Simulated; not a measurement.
Input and command of a calculation (plane waves; scalar-relativistic PAW potentials unless the input names others):

```yaml
crystal:
  lattice:
    - [0.0, 4.4331049095, 4.4331049095]
    - [4.4331049095, 0.0, 4.4331049095]
    - [4.4331049095, 4.4331049095, 0.0]
  atoms:
    - { symbol: K, position: [0.25, 0.25, 0.25] }
    - { symbol: K, position: [0.75, 0.75, 0.75] }
    - { symbol: K, position: [0.0, 0.0, 0.0] }
    - { symbol: Ga, position: [0.5, 0.5, 0.5] }
    - { symbol: F, position: [0.7095543034, 0.2904456966, 0.275783287] }
    - { symbol: F, position: [0.275783287, 0.724216713, 0.2904456966] }
    - { symbol: F, position: [0.2904456966, 0.7095543034, 0.724216713] }
    - { symbol: F, position: [0.724216713, 0.275783287, 0.7095543034] }
    - { symbol: F, position: [0.2831144918, 0.2831144918, 0.7168855082] }
    - { symbol: F, position: [0.7168855082, 0.7168855082, 0.2831144918] }
basis:
  ecutwfc: 420
  ecutrho_ratio: 2
kpoints:
  mp_grid: { grid: [6, 6, 6] }
hamiltonian:
  xc: pbe
scf:
  occupations: { method: gaussian, width: 0.05 }
  max_iter: 60
output:
  forces: true
  eigenvalues: true
  stress: true
```

```bash
dft run input.yaml --threads 2 --pin off --max-ram 5120MiB --backend cpu --events-out ev --progress --plain --runs-dir out
```

Abridged log:
```
Basis set: ecut = 420 eV, 3479 PW (Γ), exchange–correlation on 72×72×72 points (8 copies of the dense FFT grid, shifted against one another)
Bands: 51, of which v1, the nominal top of the filled ones, is band 41 counted from 1 (40 counted from 0)
Symmetry: 8 space group operations
k-points: 36 of 216
SCF iter   1: F=—  HF=-13257.823886 eV  |F-HF|=—  |Δ(HF+E_count)|=         —  Δρ=5.45e-4  dr2=1.84e-4  ethr=1.77e-3  ⟨swp⟩=7.0  Hψ=8275  notcnv=0  defer=44
SCF iter   2: F=—  HF=-13257.824051 eV  |F-HF|=—  |Δ(HF+E_count)|=   1.65e-4  Δρ=2.68e-4  dr2=6.18e-5  ethr=2.24e-7  ⟨swp⟩=2.2  Hψ=3622  notcnv=0  defer=96
SCF iter   3: F=—  HF=-13257.824028 eV  |F-HF|=—  |Δ(HF+E_count)|=   2.31e-5  Δρ=1.31e-4  dr2=1.21e-5  ethr=7.53e-8  ⟨swp⟩=2.0  Hψ=2407  notcnv=0  defer=47
automatic band count: iteration 3 solves 49 bands in place of 51: the levels show a gap, and the empty bands left out lie too high to hold charge; the band table lists the bands solved (type scf.n_extra_bands for more)
SCF iter   4: F=—  HF=-13257.824086 eV  |F-HF|=—  |Δ(HF+E_count)|=   5.87e-5  Δρ=2.81e-5  dr2=1.33e-6  ethr=1.48e-8  ⟨swp⟩=2.0  Hψ=3001  notcnv=0  defer=47
SCF iter   5: F=—  HF=-13257.824086 eV  |F-HF|=—  |Δ(HF+E_count)|=   8.85e-8  Δρ=9.47e-6  dr2=1.42e-7  ethr=1.62e-9  ⟨swp⟩=2.0  Hψ=2803  notcnv=0  defer=47
SCF iter   6: F=-13257.824086 eV  HF=-13257.824086 eV  |F-HF|=6.65e-9  |Δ(HF+E_count)|=   1.38e-8  Δρ=5.05e-6  dr2=3.12e-8  ethr=1.22e-10  ⟨swp⟩=9.6  Hψ=7796  notcnv=0
SCF 1 converged in 6 iterations: F = -13257.824086 eV  dr2 = 3.12e-8
SCF converged after 6 iterations
Free energy (F): -13257.824086 eV
Harris-Foulkes:  -13257.824086 eV  (|F-HF|=6.65e-9)
Internal energy: -13257.824086 eV  (E = F + TS)
E sigma→0 (E₀):  -13257.824086 eV
Fermi energy:    3.904650 eV
--- Forces (eV/Å), atoms counted from 1 ---
  atom   1  K      0.00000000     0.00000000     0.00000000
  atom   2  K      0.00000000     0.00000000     0.00000000
  atom   3  K      0.00000000     0.00000000     0.00000000
  atom   4  Ga     0.00000000     0.00000000     0.00000000
  atom   5  F      0.00452101    -0.03446342     0.00000000
  atom   6  F      0.03446342     0.00452101     0.00000000
  atom   7  F     -0.00452101     0.03446342     0.00000000
  atom   8  F     -0.03446342    -0.00452101     0.00000000
  atom   9  F      0.00000000     0.00000000    -0.00172893
  atom  10  F      0.00000000     0.00000000     0.00172893
--- Stress (GPa, compression-positive) ---
        0.707716       0.000000       0.000000
        0.000000       0.707716       0.000000
        0.000000       0.000000       0.725640
  P = ⅓ Tr σ = 0.7137 GPa (7.137 kbar)
```

**Question.** What is wrong with this input?

**Answer.** The fault is a density cutoff too low for products of the waves, which reach up to 4 times the waves' cutoff (basis.ecutrho_ratio: not typed → 2, the first being the value of the sound run). Setting it back cures it. The log, from which this was withheld above, says: «Warning: basis.ecutrho_ratio = 2 (ecutrho = 840 eV) is below the records' recommended 1680 eV» «settings of this run that can trade accuracy for cost: basis.ecutrho_ratio < 4. Do not mix this run's numbers with those of runs without the same settings; the input reference describes each key» The run converged all the same, with an energy at zero smearing 7.50 meV/atom below the reference's, pressure 0.71 GPa, largest force 0.035 eV/Å, gap on the mesh 5.81 eV, so convergence alone doesn't show that an input is right. A reference run from the same start on usual settings converged with pressure -0.03 GPa, largest force 0.036 eV/Å, gap on the mesh 5.81 eV.

Time: 13 s on 2 threads of Arm Neoverse V2, on a shared host, peak memory 0.57 GiB.